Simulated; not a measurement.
**NiBi (Cmcm): total moment held at 0.4 μB**

These are results of DFT, PBE, all-electron PAW with datasets made for the crystal, scalar-relativistic, not measurements.

Command: `dft run input.yaml --threads 2 --pin off --max-ram 6144MiB --backend cpu --events-out ev --progress --plain --runs-dir out`

```yaml
crystal:
  lattice:
    - [1.69365, -4.70395, 0.0]
    - [1.69365, 4.70395, 0.0]
    - [0.0, 0.0, 3.7587]
  atoms:
    - { symbol: Ni, position: [0.5788, 0.4212, 0.25], spin: 0.2 }
    - { symbol: Ni, position: [0.4212, 0.5788, 0.75], spin: 0.2 }
    - { symbol: Bi, position: [0.8586, 0.1414, 0.25] }
    - { symbol: Bi, position: [0.1414, 0.8586, 0.75] }
magnetization:
  spin_polarized: true
  initial_magnetization: 0.4
  spin_locking: { lock_magnetization: hard }
kpoints:
  mp_grid: { grid: [11, 11, 9] }
scf:
  occupations: { method: fermi_dirac, width: 0.05 }
  lower_state_search: "off"
hamiltonian:
  xc: pbe
  pseudopotentials: { kind: all_electron, datasets: crystal }
output:
  forces: true
  stress: true
  eigenvalues: false
```

The program prints:

```
settings of this run that can trade accuracy for cost: output.eigenvalues: false. Do not mix this run's numbers with those of runs without the same settings; the input reference describes each key
hamiltonian.pseudopotentials.datasets: crystal makes datasets for this crystal and solves the spheres of its atoms anew in each pass: cutoff 340.0 eV, the density's 1360.0 eV; for an error of 0.50 meV an atom under PBE, 2.0 meV for the cell; an energy difference from a run of another recipe may be off by several times the error for the cell, under r2SCAN by more, where some 0.1 meV an atom stays a …
Engine: dft
Pseudopotentials: kind: all_electron
Pseudopotential: Ni, paw, valence charge 18, recommended cutoff 340 eV (normal), crystal/all_electron/pbe/scalar/gaussian/Ni, Koelling and Harmon's equation, gaussian nucleus
Pseudopotential: Bi, paw, valence charge 15, recommended cutoff 340 eV (normal), crystal/all_electron/pbe/scalar/gaussian/Bi, Koelling and Harmon's equation, gaussian nucleus
Functional definition: PBE
  parameter kappa = 0.804
  parameter beta = 0.06672455060314922
  exchange = pbe_x(kappa = kappa, mu = beta*pi^2/3)
  correlation = pbe_c(beta = beta)
Crystal: 4 atoms, lattice volume = 59.890 Å³
Basis set: ecut = 340 eV, 861 PW (Γ), exchange–correlation on 64×64×48 points (8 copies of the dense FFT grid, shifted against one another)
Bands: 40, of which v1, the nominal top of the filled ones, is band 33 counted from 1 (32 counted from 0)
Symmetry: 8 space group operations
Space group: Cmcm (ITA 63), of the structure as read, at distance tolerance 3.9e-5 Å
Magnetic group: BNS 63.457 (UNI 555), of the structure as read, at distance tolerance 3.9e-5 Å
k-points: 180 of 1089
Non-local potential: Ni, projectors of the file, l = 0: 2, l = 1: 2, l = 2: 2
Non-local potential: Bi, projectors of the file, l = 0: 1, l = 1: 1, l = 2: 2
PAW form: soft (Blöchl's): semilocal exchange-correlation on the pseudo side does not see the compensation charge
PAW one-centre angular grid: Ni, 590 points (default); XC on its mesh's 1887 points in the sphere
PAW one-centre angular grid: Bi, 590 points (default); XC on its mesh's 1809 points in the sphere
Initial density: superposition of atomic densities (chi_scale 0.1, normalization cell)
Starting moments: Σ|m| = 0.4 μB on 2 of 4 sites
Initial wavefunctions: pseudopotential atomic-orbital guess
Functional: x = pbe(κ = 0.804, μ = 0.2195149727645171), c = pbe(β = 0.06672455060314922)
iter 1 solved again at ethr=6.09e-3 eV; its pass at ethr=1.00e-1 eV (dr2=4.02e0 eV) is discarded
SCF iter   1: F=—  HF=-1254176.562373 eV  |F-HF|=—  |Δ(HF+E_count)|=         —  Δρ=5.20e-2 (↑5.20e-2 ↓4.85e-2)  dr2=4.56e0  dr2_m=2.59e-3  M=0.400 μB ∫|m|=0.403 μB  β_m=0.30  ethr=6.09e-3  ⟨swp⟩=3.0  Hψ=71494  notcnv=0
[...]
Past the cutoffs: a stress includes 0.0000 GPa for waves and charges beyond them, in addition to the slope of what the spheres take
In the spheres:  the bands' charges fall short by 1.5e-6 e at most (sound up to 1e-3)
Fermi energy:    24.892513 (↑ 25.080388, ↓ 24.704637) eV
--- Per-component energies (eV) ---
  E_band       = -131.485423
  E_kinetic    = 684.644167
  E_local      = -5881.649963  (includes V_loc(G=0)·N_el)
  E_nonlocal   = -1370.464492
  E_hartree    = 3264.277504
  E_xc         = -274.450027
  E_vxc        = -341.962271  (∫ρ·V_xc dr)
  E_paw        = -1260919.753319  (= ΣΔE_a)
  E_vpaw       = -19073.941584  (= ΣTr[D̂ρ^β])
  E_ewald      = -9001.569346
  E_smearing   = -0.014725  (= −TS)
  E_closure    = 19323.329213  (closes the sum)
  Σ components = -1254175.650988   (vs F -1254175.650988, Δ=0.00e0)
  The terms above E_closure are by the made datasets' own strengths, without shells solved beside the bands.
--- Forces (eV/Å), atoms counted from 1 ---
  atom   1  Ni    -0.00000000    -0.30706170    -0.00000000
  atom   2  Ni     0.00000000     0.30706170     0.00000000
  atom   3  Bi    -0.00000000     0.36249303    -0.00000000
  atom   4  Bi     0.00000000    -0.36249303     0.00000000
  max |Σ_I F_I| component: 5.55e-17 eV/Å
--- Stress (GPa, compression-positive) ---
       43.622295       0.000000      -0.000000
        0.000000      41.801337       0.000000
       -0.000000       0.000000      43.021506
  P = ⅓ Tr σ = 42.8150 GPa (428.150 kbar)
settings of this run that can trade accuracy for cost: output.eigenvalues: false. Do not mix this run's numbers with those of runs without the same settings; the input reference describes each key
```

Site moments (μB): Ni1 0.13, Ni2 0.13, Bi3 0.03, Bi4 0.03. Cell moment 0.40 μB.

The magnetic group in the log treats spin as a scalar label, without spin–orbit coupling.

This cell lies far from its zero-pressure volume, so the numbers describe the cell as given rather than the relaxed compound. The runs typed with the search for lower states off end where their start leads. Spin–orbit coupling is left out although heavy atoms are present. These are results for the start and cell typed. The real compound can order otherwise, in a larger cell, or not at all, since semilocal functionals at zero temperature often overstate magnetism.

It took 100 s on 2 threads of Intel(R) Xeon(R) Platinum 8259CL CPU @ 2.50GHz (Skylake/Cascade Lake), on a shared host, peak memory 2.3 GiB.
